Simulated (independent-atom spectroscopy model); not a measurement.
## Angle-resolved photoemission from 0.43 nm MoS₂ on SiO₂

Model calculation of the angle-resolved photoelectron peak ratio of a uniform film on a substrate, with effective attenuation lengths from TPP-2M inelastic mean free paths (nominal band gaps) corrected for elastic scattering by the single-scattering albedo, Dirac-Hartree-Slater cross sections, magic-angle geometry in the dipole approximation. Angles are from the surface normal. Film MoS₂ (4.67 g/cm³) on SiO₂ (2.2 g/cm³), photon energy 1486.7 eV, peaks Mo 3p3/2 (film) and O 1s (substrate).

Attenuation lengths: 1.83 nm for the film peak in the film, 1.63 nm for the substrate peak in the film and 2.59 nm in the substrate.

The ratio is R = R∞·[1 − exp(−d/(L_f cos θ))]/exp(−d/(L_s cos θ)), with L_f and L_s the first two lengths and R∞ = 0.5774 the ratio of the bulk signals, which holds the third.

```tsv
emission angle (°)	film/substrate ratio
0	0.158
10	0.161
20	0.170
30	0.187
40	0.216
45	0.238
50	0.267
55	0.308
```
